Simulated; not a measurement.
BRh:
```cif
data_B2Rh2
_chemical_formula_sum 'B2 Rh2'
_space_group_name_H-M_alt 'P63/mmc'
_space_group_IT_number 194
_space_group_name_Hall '-P 6c 2c'
_cell_length_a 3.37731
_cell_length_b 3.37731
_cell_length_c 4.14694
_cell_angle_alpha 90.000
_cell_angle_beta 90.000
_cell_angle_gamma 120.000
loop_
_atom_site_label
_atom_site_type_symbol
_atom_site_symmetry_multiplicity
_atom_site_Wyckoff_symbol
_atom_site_fract_x
_atom_site_fract_y
_atom_site_fract_z
_atom_site_occupancy
B1 B 2 a 0.00000 0.00000 0.00000 1
Rh1 Rh 2 c 0.33333 0.66667 0.25000 1
```

Relaxed with PBE.

Q: Which orbitals make up the states near the Fermi level in PBE (plane waves, PAW)?

A: Within 0.5 eV of the Fermi level: Rh 4d 59 %, B 2p 26 %, B 2s 10 %. Projections are on Löwdin-orthogonalised atomic valence shells; empty p or d shells of many metals are not among them.

Q: Tabulate the density of states.

A: States/eV per cell of 4 atoms, in 0.25 eV bins, energy from the Fermi level.

```csv
E (eV),total,Rh 4d,B 2p,B 2s
-7.85,0.77,0.34,0.28,0.12
-7.60,0.83,0.38,0.32,0.10
-7.35,0.77,0.39,0.27,0.09
-7.10,0.26,0.14,0.07,0.03
-6.85,1.12,0.57,0.36,0.12
-6.60,1.99,0.91,0.81,0.11
-6.35,2.21,1.06,0.92,0.07
-6.10,2.43,1.30,0.92,0.07
-5.85,3.16,1.84,1.12,0.09
-5.60,3.91,2.57,1.19,0.06
-5.35,4.59,3.23,1.18,0.09
-5.10,3.84,2.74,0.93,0.08
-4.85,4.82,3.54,1.07,0.08
-4.60,3.82,2.81,0.86,0.07
-4.35,3.73,2.72,0.80,0.10
-4.10,3.12,2.37,0.59,0.07
-3.85,4.12,2.94,0.80,0.27
-3.60,2.96,2.07,0.60,0.17
-3.35,1.67,1.28,0.32,0.02
-3.10,1.59,1.32,0.23,0.01
-2.85,1.92,1.67,0.22,0.01
-2.60,2.91,2.56,0.31,0.02
-2.35,3.66,3.15,0.44,0.02
-2.10,4.02,3.67,0.28,0.02
-1.85,6.07,5.68,0.30,0.04
-1.60,3.96,3.69,0.18,0.05
-1.35,3.54,3.22,0.19,0.06
-1.10,2.19,1.89,0.18,0.07
-0.85,0.99,0.78,0.13,0.05
-0.60,0.59,0.40,0.12,0.05
-0.35,0.57,0.36,0.13,0.06
-0.10,0.56,0.34,0.14,0.06
0.15,0.56,0.32,0.16,0.06
0.40,0.59,0.33,0.18,0.06
0.65,0.95,0.52,0.32,0.07
0.90,2.47,1.37,0.86,0.11
1.15,3.51,1.97,1.26,0.12
1.40,1.45,0.67,0.60,0.09
1.65,1.25,0.53,0.55,0.08
1.90,1.15,0.46,0.53,0.08
2.15,1.37,0.53,0.66,0.08
2.40,2.17,0.83,1.04,0.09
2.65,1.98,0.72,1.00,0.08
2.90,1.55,0.53,0.82,0.06
3.15,1.29,0.42,0.71,0.05
3.40,1.13,0.35,0.64,0.04
3.65,1.04,0.31,0.60,0.03
3.90,0.92,0.26,0.54,0.03
4.15,0.87,0.23,0.52,0.04
4.40,1.03,0.27,0.53,0.15
4.65,1.82,0.44,0.64,0.64
```

Space group P6_3/mmc (NiAs type). The first step of the workflow began from a Materials Project structure, measured or hypothetical; the Crystallography Open Database copy checked does not list it. Its standing as an ambient phase is unchecked. The PBE relaxation kept the symmetry of its start; whether a distortion lowers the energy is not shown. No spin polarisation was allowed. Scalar-relativistic: spin–orbit coupling is off unless named, which matters more the heavier the elements.

Potentials: the later of the program's two PAW sets.
